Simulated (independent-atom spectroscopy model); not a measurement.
# LaCoNi₄: electron backscattering and penetration

Material: LaCoNi₄, density 8.374 g/cm³ (from a DFT-relaxed cell). Simulated by single-scattering Monte Carlo in a thick homogeneous target (6000 tracks per energy, so values carry statistical noise): Dirac partial-wave elastic cross sections of free atoms and continuous slowing down by the Joy-Luo formula, without straggling or secondary electrons. Tracks are followed down to 3 % of the beam energy or 100 eV, whichever is larger.

Beam tilt 30° from the normal.

```tsv
beam (keV)	backscatter coefficient	mean exit energy / beam energy	depth holding 99 % of tracks (nm)	median deposition depth (nm)	radius holding 90 % of exits (nm)
3	0.37	0.70	54	15	30
5	0.36	0.72	120	34	63
10	0.39	0.72	340	99	200
```

Run: 0.68 s of CPU time on 1 thread of Intel(R) Xeon(R) Processor @ 2.60GHz (shared host), peak memory 0.87 GiB.
